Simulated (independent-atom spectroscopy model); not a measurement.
Simulated: refractive index n = 1 − δ + i β from Henke atomic scattering factors, independent atoms; the tables cover 30 eV to 30 keV.

The intended calculation: LiFeAsO₄, density 4.086 g/cm³, photon energy 17479.3 eV.

Question: This was typed. What does the program do?

```yaml
formula: Li4FeAsO
density: 4.086   # g/cm3
photon_energy: 17479.3   # eV
```

Answer: It runs and returns δ = 2.527e-06, β = 9.348e-08. The atom counts were typed in reverse order, Li₄FeAsO for LiFeAsO₄. The sound input gives δ = 2.601e-06 and β = 8.138e-08.
